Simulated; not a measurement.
# Two-dimensional Sc₂NO₂, first-principles data

Sc2NO2:
```xyz
5
Lattice="3.2331 0.0000 0.0000 -1.6165 2.7999 0.0000 0.0000 0.0000 35.0000" Properties=species:S:1:pos:R:3 pbc="T T F"
O      0.0000     1.8666    15.3134
Sc     1.6165     0.9333    16.0645
N      0.0000     0.0000    17.5000
Sc     0.0000     1.8666    18.9355
O      1.6165     0.9333    19.6866
```
The run is spin-polarised; directions of the spins, atom by atom: 0 0 ↓ 0 0.
Free-standing layer in the xy plane with vacuum along z and no interaction between images.

Method: r²SCAN+D4 in a plane-wave PAW code. Lattice and atoms are relaxed at this level; other levels are named.

**Structure**

```json
{
 "In-plane lattice": "a = 3.233 Å",
 "distance_between_the_outermost_nuclei": "4.37 Å"
}
```

**Electronic structure**

```json
{
  "electronic_character": "metallic",
  "work_function": "7.35 eV"
}
```

**Magnetism**

```json
{
 "magnetic_order": "ferromagnetic",
 "net_moment": "0.20 μB per atom"
}
```

**Charges**

```json
{
 "bader_charges": "O -1.27, Sc +2.01, N -1.48 e"
}
```

Space group P-3m1 (M2XT2 MXene (fcc sites)-type). The layer was typed in or built on a layer type; whether it exists free-standing was not checked. The cell was relaxed with r²SCAN+D4 under the symmetry of its start; whether a distortion lowers the energy is not shown. Spin order of the final state: ferromagnetic, chosen from 3 collinear starts compared on coarse meshes (ties went to the first, and starts can fall back to one state), not a proven ground state. Other orbital occupations within this spin state were not tried. No Hubbard U is applied.

Potentials: the later of the program's two PAW sets.
